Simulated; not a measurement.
# rocksalt-structured RaSe

Level of theory: DFT, PBEsol, scalar-relativistic, no spin polarisation; plane waves to 600 eV with PAW datasets, 6×6×6 k-mesh, Gaussian smearing of 0.05 eV. The datasets are the program's generated set soft_2.

```xyz
2
Lattice="0.0000 3.3739 3.3739 3.3739 0.0000 3.3739 3.3739 3.3739 0.0000" Properties=species:S:1:pos:R:3 pbc="T T T"
Ra    3.3739    3.3739    3.3739
Se    0.0000    0.0000    0.0000
```

The start was a prototype's sites filled with these elements, not a measured cell.

The run above is the reference. The same cell was run again with other input settings; several of them aren't fit for production, so the rows show the settings' effect and aren't properties of the material.

```tsv
keys changed	outcome	ΔE (meV/atom)	P (GPa)	gap on the mesh (eV)	cell moment (μB)	largest force component (eV/Å)	SCF iterations	rough core-seconds	new warnings
none (reference)	converged	0.0	0.0	2.07	–	0.000	–	–	–
hamiltonian.xc: "pbesol" → "revpbe"	converged	–	2.8	2.29	–	0.000	8	2.2	–
hamiltonian.pseudopotentials: {"kind": "paw", "source": "jth"}; hamiltonian.dispersion: "d3bjatm"	refused	–	–	–	–	–	0	0.1	–
crystal.symmetry: {"detect": false}	converged	0.0	0.0	2.07	–	0.000	8	19	–
scf.eigensolver.kind: "davidson"; scf.occupations.method: "gaussian" → "methfessel_paxton"	converged	0.0	0.0	2.07	–	0.000	8	2.4	–
```

These changes also left energy (to 0.1 meV/atom), pressure, gap, moment and forces as in the reference: scf.occupations.method: "gaussian" → "cold"; scf.occupations.width: 0.05 → 0.1; scf.mixing.algorithm: "broyden"; scf.mixing.beta: 0.2; scf.mixing.ndim: 4.

ΔE is the energy with the smearing extrapolated to zero. It is left out where the change alters the Hamiltonian or the spin treatment. The varied runs start from atomic densities (corrected by the program's trained start where that serves), with the default search for lower states unless a row changes it.

- Message for «hamiltonian.pseudopotentials: {"kind": "paw", "source": "jth"}; hamiltonian.dispersion: "d3bjatm"»: inconsistent input (hamiltonian.pseudopotentials.source, hamiltonian.xc, hamiltonian.pseudopotentials.xc_functional): this build's library has no table of `source: jth` for `kind: paw` and the PBEsol files: it has one for `kind: paw` and the PBE files, or for `kind: paw` and the LDA files. Leave `source` out

(1) What happens with these changes: basis.ecutwfc: 600 → "33.1 Ry"?

Answer:

(1) outcome converged, ΔE (meV/atom) 0.3, P (GPa) 0.0, gap on the mesh (eV) 2.07, largest force component (eV/Å) 0.000, SCF iterations 8, rough core-seconds 1.6, new warnings cutoff below recommended.

1 further run (cut off, refused for memory, with changed atoms or starts, or in doubt) is left out.

Of the reference: Semilocal functionals underestimate band gaps, commonly by a third or more. No spin–orbit coupling, a notable omission for heavy elements.
